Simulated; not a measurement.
A run. Input:

Input:
```yaml
crystal:
  lattice:
    - [4.1636, 0.0, 0.0]
    - [0.0, 4.1636, 0.0]
    - [0.0, 0.0, 4.1636]
  atoms:
    - { symbol: In, position: [0.0, 0.0, 0.0] }
    - { symbol: Mo, position: [0.0, 0.5, 0.5] }
    - { symbol: Mo, position: [0.5, 0.0, 0.5] }
    - { symbol: Mo, position: [0.5, 0.5, 0.0] }
    - { symbol: C, position: [0.5, 0.5, 0.5] }
kpoints:
  mp_grid: { grid: [6, 6, 6] }
basis: { xc_grid: 2 }
hamiltonian:
  xc: pbe
  pseudopotentials: { paw: { folder: ./paw }, kind: paw }
scf:
  occupations: { method: gaussian, width: 0.05 }
relax:
  f_tol: 0.02
  max_steps: 150
  cell: {}
output: { eigenvalues: true }
```

Output (shortened):

```
Pseudopotential: In, paw, valence charge 13
Pseudopotential: Mo, paw, valence charge 14
Pseudopotential: C, paw, valence charge 4
Functional definition: PBE
Crystal: 5 atoms, lattice volume = 72.178 Å³
Basis set: ecut = 420 eV, 1365 PW (Γ), exchange–correlation on 60×60×60 points (8 copies of the dense FFT grid, shifted against one another)
Bands: 36, of which v1, the nominal top of the filled ones, is band 30 counted from 1 (29 counted from 0)
Symmetry: 48 space group operations
Space group: Pm-3m (ITA 221), of the structure as read, at distance tolerance 4.2e-5 Å
k-points: 20 of 216
SCF iter   1: F=—  HF=-20721.238936 eV  |F-HF|=—  |Δ(HF+E_count)|=         —  Δρ=1.36e-1  dr2=1.90e1  ethr=3.10e-3  ⟨swp⟩=5.8  Hψ=2573  notcnv=0
preconditioner: auto → Kerker (q_TF=auto, 2.638 Å⁻¹)
SCF iter   2: F=—  HF=-20717.113409 eV  |F-HF|=—  |Δ(HF+E_count)|=    4.13e0  Δρ=6.27e-2  dr2=4.00e0  ethr=3.10e-3  ⟨swp⟩=2.5  Hψ=1482  notcnv=0  defer=28
preconditioner: auto → Resta (q_TF=auto, 2.638 Å⁻¹)
SCF iter   3: F=—  HF=-20716.087667 eV  |F-HF|=—  |Δ(HF+E_count)|=    1.03e0  Δρ=1.14e-2  dr2=4.16e-2  ethr=3.10e-3  ⟨swp⟩=2.2  Hψ=1254  notcnv=0  defer=30
SCF iter   4: F=—  HF=-20716.091305 eV  |F-HF|=—  |Δ(HF+E_count)|=   3.64e-3  Δρ=2.25e-3  dr2=4.51e-3  ethr=7.05e-5  ⟨swp⟩=2.0  Hψ=1249  notcnv=0  defer=31
SCF iter   5: F=—  HF=-20716.090314 eV  |F-HF|=—  |Δ(HF+E_count)|=   9.91e-4  Δρ=3.99e-4  dr2=9.70e-5  ethr=7.64e-6  ⟨swp⟩=2.0  Hψ=938  notcnv=0  defer=31
SCF iter   6: F=—  HF=-20716.090376 eV  |F-HF|=—  |Δ(HF+E_count)|=   6.24e-5  Δρ=5.78e-5  dr2=1.54e-6  ethr=1.64e-7  ⟨swp⟩=2.2  Hψ=1165  notcnv=0  defer=31
SCF iter   7: F=—  HF=-20716.090376 eV  |F-HF|=—  |Δ(HF+E_count)|=   1.20e-7  Δρ=1.43e-5  dr2=1.39e-7  ethr=1.69e-10  ⟨swp⟩=10.2  Hψ=3239  notcnv=0
SCF iter   8: F=-20716.090376 eV  HF=-20716.090376 eV  |F-HF|=2.08e-9  |Δ(HF+E_count)|=   3.22e-8  Δρ=3.25e-6  dr2=5.89e-9  ethr=1.69e-10  ⟨swp⟩=4.1  Hψ=2320  notcnv=0
SCF 1 converged in 8 iterations: F = -20716.090376 eV  dr2 = 5.89e-9
relax step   1: F+E_penalty+E_count = -20716.09037620 eV  Δ(F+E_penalty+E_count) = +0.000e0 eV  max|allowed force component| = 0.0 eV/Å  Δτ_max = 0.0000 Å  P = +8.686 GPa  Ω = 72.178 Å³  (8 SCF iters, dr2 threshold 1.00e-7 eV, accepted)
Crystal: 5 atoms, lattice volume = 76.881 Å³
Basis set: ecut = 420 eV, 1503 PW (Γ), exchange–correlation on 60×60×60 points (8 copies of the dense FFT grid, shifted against one another)
iter 1 solved again at ethr=2.62e-4 eV; its pass at ethr=3.10e-3 eV (dr2=1.55e-1 eV) is discarded
SCF iter   1: F=—  HF=-20716.154290 eV  |F-HF|=—  |Δ(HF+E_count)|=         —  Δρ=1.13e-2  dr2=1.59e-1  ethr=2.62e-4  ⟨swp⟩=1.1  Hψ=3656  notcnv=0
preconditioner: auto → Resta (q_TF=auto, 2.611 Å⁻¹)
SCF iter   2: F=—  HF=-20716.124481 eV  |F-HF|=—  |Δ(HF+E_count)|=   2.98e-2  Δρ=4.32e-3  dr2=2.36e-2  ethr=2.62e-4  ⟨swp⟩=2.0  Hψ=1075  notcnv=0
SCF iter   3: F=—  HF=-20716.119810 eV  |F-HF|=—  |Δ(HF+E_count)|=   4.67e-3  Δρ=8.50e-4  dr2=3.22e-4  ethr=4.00e-5  ⟨swp⟩=2.0  Hψ=1018  notcnv=0
SCF iter   4: F=—  HF=-20716.119915 eV  |F-HF|=—  |Δ(HF+E_count)|=   1.05e-4  Δρ=1.04e-4  dr2=4.81e-6  ethr=5.46e-7  ⟨swp⟩=2.5  Hψ=1171  notcnv=0
iter 5 did not close the SCF: its close was put off for the readings that it lacked (scf_convergence_deferred on its scf_iter line)
SCF iter   5: F=-20716.119916 eV  HF=-20716.119916 eV  |F-HF|=7.19e-8  |Δ(HF+E_count)|=   1.24e-6  Δρ=1.65e-5  dr2=1.66e-7  ethr=8.15e-9  ⟨swp⟩=2.4  Hψ=1262  notcnv=0
SCF iter   6: F=-20716.119916 eV  HF=-20716.119916 eV  |F-HF|=8.28e-9  |Δ(HF+E_count)|=   1.70e-9  Δρ=5.03e-6  dr2=1.07e-8  ethr=2.82e-10  ⟨swp⟩=2.3  Hψ=2372  notcnv=0
SCF 2 converged in 6 iterations: F = -20716.119916 eV  dr2 = 1.07e-8
relax step   2: F+E_penalty+E_count = -20716.11991635 eV  Δ(F+E_penalty+E_count) = -2.954e-2 eV  max|allowed force component| = 0.0 eV/Å  Δτ_max = 0.0000 Å  P = -5.703 GPa  Ω = 76.881 Å³  energy of the carried Pulay correction = -2.214e-3 eV  (6 SCF iters, …
Crystal: 5 atoms, lattice volume = 74.945 Å³
Basis set: ecut = 420 eV, 1419 PW (Γ), exchange–correlation on 60×60×60 points (8 copies of the dense FFT grid, shifted against one another)
iter 1 solved again at ethr=3.78e-5 eV; its pass at ethr=3.10e-3 eV (dr2=2.23e-2 eV) is discarded
SCF iter   1: F=—  HF=-20716.163201 eV  |F-HF|=—  |Δ(HF+E_count)|=         —  Δρ=4.40e-3  dr2=2.29e-2  ethr=3.78e-5  ⟨swp⟩=1.0  Hψ=3439  notcnv=0
preconditioner: auto → Resta (q_TF=auto, 2.622 Å⁻¹)
SCF iter   2: F=—  HF=-20716.158900 eV  |F-HF|=—  |Δ(HF+E_count)|=   4.30e-3  Δρ=1.73e-3  dr2=3.63e-3  ethr=3.78e-5  ⟨swp⟩=2.0  Hψ=910  notcnv=0
SCF iter   3: F=—  HF=-20716.158173 eV  |F-HF|=—  |Δ(HF+E_count)|=   7.27e-4  Δρ=3.27e-4  dr2=4.47e-5  ethr=6.15e-6  ⟨swp⟩=2.0  Hψ=938  notcnv=0
SCF iter   4: F=—  HF=-20716.158245 eV  |F-HF|=—  |Δ(HF+E_count)|=   7.21e-5  Δρ=4.05e-5  dr2=8.40e-7  ethr=7.58e-8  ⟨swp⟩=2.8  Hψ=1282  notcnv=0
iter 5 did not close the SCF: its close was put off for the readings that it lacked (scf_convergence_deferred on its scf_iter line)
SCF iter   5: F=-20716.158245 eV  HF=-20716.158245 eV  |F-HF|=2.08e-8  |Δ(HF+E_count)|=   8.77e-8  Δρ=6.10e-6  dr2=2.59e-8  ethr=1.42e-9  ⟨swp⟩=2.9  Hψ=1354  notcnv=0
SCF iter   6: F=-20716.158245 eV  HF=-20716.158245 eV  |F-HF|=3.02e-10  |Δ(HF+E_count)|=   5.77e-9  Δρ=1.87e-6  dr2=1.33e-9  ethr=4.39e-11  ⟨swp⟩=2.2  Hψ=2162  notcnv=0
SCF 3 converged in 6 iterations: F = -20716.158245 eV  dr2 = 1.33e-9
relax step   3: F+E_penalty+E_count = -20716.15824505 eV  Δ(F+E_penalty+E_count) = -3.833e-2 eV  max|allowed force component| = 0.0 eV/Å  Δτ_max = 0.0000 Å  P = -0.370 GPa  Ω = 74.945 Å³  energy of the carried Pulay correction = -1.320e-3 eV  (6 SCF iters, …
Crystal: 5 atoms, lattice volume = 74.815 Å³
iter 1 solved again at ethr=2.10e-7 eV; its pass at ethr=3.10e-3 eV (dr2=1.24e-4 eV) is discarded
SCF iter   1: F=—  HF=-20716.158398 eV  |F-HF|=—  |Δ(HF+E_count)|=         —  Δρ=3.05e-4  dr2=1.10e-4  ethr=2.10e-7  ⟨swp⟩=2.4  Hψ=3202  notcnv=0
preconditioner: auto → Resta (q_TF=auto, 2.622 Å⁻¹)
SCF iter   2: F=—  HF=-20716.158454 eV  |F-HF|=—  |Δ(HF+E_count)|=   5.57e-5  Δρ=1.20e-4  dr2=1.73e-5  ethr=1.87e-7  ⟨swp⟩=2.0  Hψ=881  notcnv=0
iter 3 did not close the SCF: its close was put off for the readings that it lacked (scf_convergence_deferred on its scf_iter line)
SCF iter   3: F=-20716.158450 eV  HF=-20716.158450 eV  |F-HF|=3.06e-8  |Δ(HF+E_count)|=   3.44e-6  Δρ=2.30e-5  dr2=2.12e-7  ethr=2.94e-8  ⟨swp⟩=2.0  Hψ=939  notcnv=0
iter 4 did not close the SCF: its close was put off for the readings that it lacked (scf_convergence_deferred on its scf_iter line)
SCF iter   4: F=-20716.158450 eV  HF=-20716.158450 eV  |F-HF|=2.58e-9  |Δ(HF+E_count)|=   1.34e-8  Δρ=3.03e-6  dr2=6.14e-9  ethr=3.59e-10  ⟨swp⟩=2.6  Hψ=1216  notcnv=0
iter 5 did not close the SCF: its close was put off for the readings that it lacked (scf_convergence_deferred on its scf_iter line)
SCF iter   5: F=-20716.158450 eV  HF=-20716.158450 eV  |F-HF|=1.93e-10  |Δ(HF+E_count)|=  7.35e-10  Δρ=5.77e-7  dr2=2.75e-10  ethr=1.04e-11  ⟨swp⟩=2.4  Hψ=1237  notcnv=0
SCF iter   6: F=-20716.158450 eV  HF=-20716.158450 eV  |F-HF|=0.00e0  |Δ(HF+E_count)|=  4.00e-11  Δρ=1.11e-7  dr2=5.29e-12  ethr=1.00e-12  ⟨swp⟩=1.0  Hψ=1770  notcnv=0
SCF 4 converged in 6 iterations: F = -20716.158450 eV  dr2 = 5.29e-12
relax step   4: F+E_penalty+E_count = -20716.15845041 eV  Δ(F+E_penalty+E_count) = -2.054e-4 eV  max|allowed force component| = 0.0 eV/Å  Δτ_max = 0.0000 Å  P = +0.018 GPa  Ω = 74.815 Å³  energy of the carried Pulay correction = -1.259e-3 eV  (6 SCF iters, …
Crystal: 5 atoms, lattice volume = 74.815 Å³
iter 1 solved again at ethr=5.01e-8 eV; its pass at ethr=3.10e-3 eV (dr2=2.96e-5 eV) is discarded
SCF iter   1: F=—  HF=-20716.159710 eV  |F-HF|=—  |Δ(HF+E_count)|=         —  Δρ=1.79e-4  dr2=1.17e-6  ethr=5.01e-8  ⟨swp⟩=3.2  Hψ=4444  notcnv=0
preconditioner: auto → Resta (q_TF=auto, 2.622 Å⁻¹)
SCF iter   2: F=—  HF=-20716.159817 eV  |F-HF|=—  |Δ(HF+E_count)|=   1.06e-4  Δρ=9.15e-5  dr2=3.09e-7  ethr=1.99e-9  ⟨swp⟩=2.2  Hψ=1140  notcnv=0
SCF iter   3: F=—  HF=-20716.159828 eV  |F-HF|=—  |Δ(HF+E_count)|=   1.16e-5  Δρ=6.79e-6  dr2=9.99e-9  ethr=5.23e-10  ⟨swp⟩=2.5  Hψ=1171  notcnv=0
SCF iter   4: F=—  HF=-20716.159828 eV  |F-HF|=—  |Δ(HF+E_count)|=   3.67e-8  Δρ=8.62e-7  dr2=2.49e-10  ethr=1.69e-11  ⟨swp⟩=2.0  Hψ=939  notcnv=0
iter 5 did not close the SCF: its close was put off for the readings that it lacked (scf_convergence_deferred on its scf_iter line)
SCF iter   5: F=-20716.159828 eV  HF=-20716.159828 eV  |F-HF|=2.91e-11  |Δ(HF+E_count)|=  2.18e-11  Δρ=2.18e-7  dr2=1.21e-11  ethr=1.00e-12  ⟨swp⟩=2.0  Hψ=865  notcnv=0
SCF iter   6: F=-20716.159828 eV  HF=-20716.159828 eV  |F-HF|=7.28e-12  |Δ(HF+E_count)|=  2.91e-11  Δρ=2.84e-8  dr2=3.92e-13  ethr=1.00e-12  ⟨swp⟩=3.0  Hψ=2148  notcnv=0
SCF 5 converged in 6 iterations: F = -20716.159828 eV  dr2 = 3.92e-13
relax step   5: F+E_penalty+E_count = -20716.15982815 eV  Δ(F+E_penalty+E_count) = -1.378e-3 eV  max|allowed force component| = 0.0 eV/Å  Δτ_max = 0.0000 Å  P = +0.032 GPa  Ω = 74.815 Å³  stress off target by 3.22e-2 GPa  SCF on the basis re-selected at this …
basis re-selected at this cell: Δ(F+E_penalty+E_count) = -1.378e-3 eV, ΔP = +0.014 GPa vs the last step
the relaxation is at rest under the 48 symmetry operations that the run kept from its start: a minimum is not shown …
SCF converged after 6 iterations
Free energy (F): -20716.159828 eV
Harris-Foulkes:  -20716.159828 eV  (|F-HF|=7.28e-12)
Internal energy: -20716.154904 eV  (E = F + TS)
E sigma→0 (E₀):  -20716.157366 eV
Entropy (-TS):   -0.004924 eV (-0.985 meV/atom)
Fermi energy:    17.937802 eV
--- Per-component energies (eV) ---
  E_band       = -183.503974
  E_kinetic    = 1572.554265
  E_local      = -3456.307457  (includes V_loc(G=0)·N_el)
  E_nonlocal   = 796.647720
  E_hartree    = 1237.492040
  E_xc         = -718.270721
  E_vxc        = -806.272554  (∫ρ·V_xc dr)
  E_paw        = -13945.738815  (= ΣΔE_a)
  E_vpaw       = -765.110355  (= ΣTr[D̂ρ^β])
  E_aug_tail   = 0.000328  (compensation charges beyond the density's cutoff)
  E_ewald      = -6202.532265
  E_smearing   = -0.004924  (= −TS)
  E_closure    =  0.000000  (closes the sum)
  Σ components = -20716.159828   (vs F -20716.159828, Δ=0.00e0)
  [band-id]    e_kinetic+e_local+e_nonlocal+2·e_hartree+e_vxc+e_vpaw+e_augmentation_tail = -183.503972   (vs E_band -183.503974, Δ=2.20e-6)
--- Forces (eV/Å), atoms counted from 1 ---
  atom   1  In     0.00000000     0.00000000     0.00000000
  atom   2  Mo     0.00000000     0.00000000     0.00000000
  atom   3  Mo     0.00000000     0.00000000     0.00000000
  atom   4  Mo     0.00000000     0.00000000     0.00000000
  atom   5  C      0.00000000     0.00000000     0.00000000
  max |Σ_I F_I| component: 0.0 eV/Å
--- Stress (GPa, compression-positive) ---
        0.032193       0.000000       0.000000
        0.000000       0.032193       0.000000
        0.000000       0.000000       0.032193
  P = ⅓ Tr σ = 0.0322 GPa (0.322 kbar)
--- Band table (eV; the first three rows and the last of 20) ---
  k-point 0: bands = ["-43.2451", "-43.1173", "-43.1173", "-17.6055", "-17.6055", "-17.6055", "-17.2009", "-17.2009", "-17.2009", "-17.0303", "-17.0303", "-17.0303", "3.5340", "3.5340", "3.5480", "3.5480", "3.5480", "4.8467", "9.5981", "14.4626", "14.4626", …
  k-point 1: bands = ["-43.2375", "-43.1249", "-43.1172", "-17.5848", "-17.5848", "-17.5714", "-17.2081", "-17.2081", "-17.2035", "-17.0732", "-17.0453", "-17.0453", "3.5431", "3.5499", "3.5538", "3.5581", "3.5581", "5.0665", "9.8393", "14.3527", "14.4213", …
  k-point 2: bands = ["-43.2181", "-43.1444", "-43.1171", "-17.5360", "-17.5360", "-17.4760", "-17.2312", "-17.2312", "-17.2088", "-17.1861", "-17.0742", "-17.0742", "3.5538", "3.5612", "3.5785", "3.5785", "3.5937", "5.5815", "10.4515", "13.0298", "13.9239", …
  k-point 19: bands = ["-43.1595", "-43.1595", "-43.1595", "-17.9314", "-17.4918", "-17.4918", "-17.4918", "-17.0539", "-17.0539", "-17.0178", "-17.0178", "-17.0178", "3.5274", "3.5274", "3.5274", "3.6433", "3.6433", "8.3695", "11.0461", "11.0697", "11.0697", …
--- Relaxed structure (4 steps of the walk, 4 accepted, 1 SCFs on fresh bases) ---
  F+E_penalty+E_count = -20716.15982815 eV   max|allowed force component| = 0.0 eV/Å   (the final SCF, on the basis selected at the relaxed cell)
  cell:  # Å, volume = 74.8147 Å³
    - [4.213687404228189, 0.0, 0.0]
    - [0.0, 4.213687404228189, 0.0]
    - [0.0, 0.0, 4.213687404228189]
  atoms:
    - { symbol: In, position: [0.0, 0.0, 0.0] }
    - { symbol: Mo, position: [0.0, 0.5, 0.5] }
    - { symbol: Mo, position: [0.5, 0.0, 0.5] }
    - { symbol: Mo, position: [0.5, 0.5, 0.0] }
    - { symbol: C, position: [0.5, 0.5, 0.5] }
```

Cost: roughly 13 core-seconds on shared cores.

The start of the workflow was typed in or built on a structure type; neither database checked (COD, Materials Project) lists it. Its standing as an ambient phase is unchecked. The PBE relaxation kept the symmetry of its start; whether a distortion lowers the energy is not shown. The run is not spin-polarised. Spin–orbit coupling is left out wherever it is not named.

Potentials: the earlier of the program's two PAW sets.

The program is a plane-wave DFT code.
